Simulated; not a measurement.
ZnO (rock salt, Fm-3m), LDA in a plane-wave PAW code: ε∞ = 5.27, cell volume 18.69 Å³. Infrared-active transverse modes:

```json
[
 {"ω_TO (cm⁻¹)": "245.2", "oscillator strength S_xx (e²/amu)": "0.4478"}
]
```

Question: Compute the static dielectric constant.

Answer: Each mode adds (4.921e7/V) S/ω²: 19.61. So ε0 = 24.9.

Question: What LO frequency does the Lyddane–Sachs–Teller relation give?

Answer: ω_LO = ω_TO √(ε0/ε∞) = 533 cm⁻¹.

This is a known high-pressure phase of the composition, computed here at zero pressure and temperature. The cell was relaxed with LDA under the symmetry of its start; phonons on a q-mesh show no instability.

Potentials: the later of the program's two PAW sets.
